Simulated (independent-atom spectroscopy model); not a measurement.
# CrBr₂: calculated X-ray and electron spectroscopy data

Density 3.967 g/cm³ (from a DFT-relaxed cell); formula mass 212 g/mol; mass fractions Cr 24.5 %, Br 75.5 %.

**Electron mean free paths.** Computed with TPP-2M (inelastic) and free-atom Dirac partial waves (elastic, transport); the effective attenuation length for overlayers is L = λ(1 − 0.738 ω) with albedo ω = λ/(λ + λ_tr). The TPP-2M gap parameter is set to 0, which shortens the paths if the solid is an insulator. Both formulas are extrapolated above 2 keV.

TPP-2M valence count per formula unit: 20; free-electron plasmon energy 17.6 eV.

```
energy (eV)  inelastic λ (nm)  elastic (nm)  transport (nm)  albedo  attenuation length (nm)
        100             0.517         0.544            1.48   0.258                    0.418
        170             0.656         0.681            1.73   0.275                    0.523
        192             0.701         0.717            1.78   0.282                    0.555
        300             0.919         0.876            2.36   0.281                    0.729
        500              1.30          1.12            3.77   0.257                     1.05
       1000              2.18          1.61            8.40   0.206                     1.85
       3000              5.22          3.04            38.0   0.121                     4.76
       8000              11.8          5.82             171   0.065                     11.3
```

**Photoelectron survey.** Simulated survey. Each area is atoms × Dirac-Hartree-Slater cross section × dipole angular factor (unpolarised light) × TPP-2M mean free path, with flat transmission and tabulated elemental binding energies, so there are no chemical shifts. The TPP-2M gap parameter is set to 0, which shortens the paths if the solid is an insulator. At this photon energy non-dipole terms are ignored and TPP-2M is extrapolated. Listed are full shells bound by more than 14 eV, with kinetic energy above 150 eV and area above 1 % of the strongest (a doublet is listed only if both partners pass the cuts on binding and kinetic energy, and then whole if its stronger partner passes 1 %); Auger lines and the 2s levels of N, O and F are left out, and shallow levels are bands in real solids.

Conditions: photon energy 5414.7 eV, 54.7° between source and analyser.

Peaks as binding energy (eV) (assignment, relative intensity): 27.0 (Br 4s, 2.0), 42.2 (Cr 3p, 1.9), 69.0 (Br 3d5/2, 2.2), 70.0 (Br 3d3/2, 1.5), 74.1 (Cr 3s, 2.6), 182.0 (Br 3p3/2, 16.9), 189.0 (Br 3p1/2, 9.2), 257.0 (Br 3s, 17.0), 574.1 (Cr 2p3/2, 9.4), 583.8 (Cr 2p1/2, 5.0), 696.0 (Cr 2s, 16.8), 1550.0 (Br 2p3/2, 100.0), 1596.0 (Br 2p1/2, 54.0), 1782.0 (Br 2s, 77.6).

**X-ray optical constants.** Computed refractive index n = 1 − δ + iβ (Henke tables, independent atoms, no near-edge structure). The attenuation length counts photoabsorption alone, and no critical angle is given where β exceeds 0.3 δ.

```
hν (eV)          δ          β  attenuation length (μm)  critical angle (°)
    203  5.938e-03  6.949e-03                   0.0699                   –
  676.8  1.158e-03  4.909e-04                    0.297                   –
 2984.3  8.132e-05  1.397e-05                     2.37               0.731
   3620  5.550e-05  6.894e-06                     3.95               0.604
 6403.8  1.735e-05  1.409e-06                     10.9               0.337
 6930.3  1.493e-05  1.057e-06                     13.5               0.313
 8047.8  1.110e-05  6.107e-07                     20.1               0.270
  11300  5.555e-06  1.715e-07                     50.9               0.191
12398.4  4.553e-06  1.206e-07                     66.0               0.173
  15400  3.027e-06  2.311e-07                     27.7               0.141
```

The total electron density is 1.06 per Å³.

**Photon attenuation.** Computed as the mass-weighted sum of elemental attenuation coefficients from the Elam tables.

| hν (keV) | μ/ρ (cm²/g) | half-value layer (mm) | photo (%) | coherent (%) | incoherent (%) |
| --- | --- | --- | --- | --- | --- |
| 4.7 | 317.1 | 0.00551 | 99.0 | 1.0 | 0.0 |
| 8.048 | 127.5 | 0.0137 | 98.3 | 1.6 | 0.1 |
| 10 | 71.12 | 0.0246 | 97.6 | 2.3 | 0.1 |
| 16.3 | 76.97 | 0.0227 | 98.7 | 1.2 | 0.1 |
| 17.48 | 64.03 | 0.0273 | 98.6 | 1.3 | 0.2 |
| 30 | 14.81 | 0.118 | 96.6 | 2.6 | 0.8 |
| 50 | 3.598 | 0.486 | 91.8 | 4.8 | 3.5 |
| 59.54 | 2.231 | 0.783 | 88.6 | 5.7 | 5.7 |
| 100 | 0.5954 | 2.93 | 70.8 | 8.7 | 20.5 |
| 265 | 0.1283 | 13.6 | 17.9 | 6.6 | 75.5 |
